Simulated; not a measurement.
Polymorphs of VBiO₄, each relaxed with plane-wave PAW r²SCAN:

A: I4_1/a
a = b = 5.1213 Å, c = 11.6214 Å, α = β = γ = 90.00°

```
atom  site  symmetry       x       y       z
----  ----  --------  ------  ------  ------
Bi      4a      -4..  0.0000  0.0000  0.0000
V       4b      -4..  0.0000  0.0000  0.5000
O      16f         1  0.2510  0.3609  0.0787
```

B: C2
a = 7.7323 Å, b = 5.4856 Å, c = 5.2625 Å, α = 90.00°, β = 123.83°, γ = 90.00°

```
atom  site  symmetry       x       y       z
----  ----  --------  ------  ------  ------
V       2a         2  0.0000  0.3615  0.0000
Bi      2b         2  0.5000  0.4288  0.5000
O       4c         1  0.1213  0.1910  0.3355
O       4c         1  0.1930  0.5389  0.0433
```

Problem. Put the candidates in order of energy per atom at 0 K, lowest first, for r²SCAN.

Solution. A (+0 meV/atom), B (+51 meV/atom)

Problem. Give each one's gap.

Solution. A 2.42 eV; B 3.26 eV.

Neither is the usual ambient phase, which is monoclinic clinobisvanite, a slightly distorted form of the tetragonal scheelite type (A). Began spin-polarised and lost the moments: A. All cells were relaxed under the symmetry of their starts (and spin orders); stability against distortions was not tested throughout. Rows with no word on spin ran without spin polarisation. Scalar-relativistic: spin–orbit coupling is off unless named, which matters more the heavier the elements.

Energies hold the estimated change up to a 700 eV cutoff; steps of a few meV lie near the error of the meshes.

Potentials: the later of the program's two PAW sets.
